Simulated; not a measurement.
Data:

SrTe (rock salt, space group No. 225), a = b = c = 6.7186 Å, α = β = γ = 90.00°; the cell used has 2 atoms.

This is the PBE-relaxed structure.

Q: All from plane-wave PAW PBE, unless another level is named. Predict the Bader charges.

A: Sr +1.44, Te -1.44 e.

Space group Fm-3m (rock salt). The cell was relaxed with PBE under the symmetry of its start. Spin–orbit coupling is left out wherever it is not named.

Potentials: the later of the program's two PAW sets.
